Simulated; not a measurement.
One stationary structure of InSb. Space group Fm-3m (No. 225), rock salt type. Computed with PBEsol (plane waves to 420 eV, PAW, scalar-relativistic).

Space group Fm-3m (No. 225); a = b = c = 6.035 Å, α = β = γ = 90.00°

```
atom  site  symmetry       x       y       z
----  ----  --------  ------  ------  ------
In      4a      m-3m  0.0000  0.0000  0.0000
Sb      4b      m-3m  0.5000  0.5000  0.5000
```
(The calculation used a cell of 2 atoms; values per cell refer to that cell.)

```json
{
  "volume_per_atom": "27.47 Å³",
  "density": "7.15 g/cm³",
  "band_gap": "no gap (metallic)",
  "Density of states at the Fermi level": "about 0.66 states/eV/atom (0.05 eV Fermi–Dirac broadening, 13×13×13 k-mesh)",
  "shortest_distances": "In–Sb 3.02 Å",
  "k-mesh": "13×13×13"
}
```

Band energies at high-symmetry points (eV from the Fermi level; labels of this space group; no spin-orbit coupling), from −5 eV up to 2.2 eV:

```tsv
point	energies
Γ	-0.16 -0.04 -0.04 -0.04
X	-4.69 -3.31 -2.24 -2.24
U	-4.18 -1.61 -0.43
K	-4.18 -1.61 -0.43
L	0.38 0.38
W	-3.72 -3.72 2.10
```

No spin polarisation in the result.

The run could not lose the symmetry of its start.

The first start was generated by placing the elements on the sites of a structure type. Materials Project lists a structure of InSb in the same space group, Fm-3m (No. 225); the sites were not compared with it, nor with measured phases. Known forms of InSb include space group No. 216.
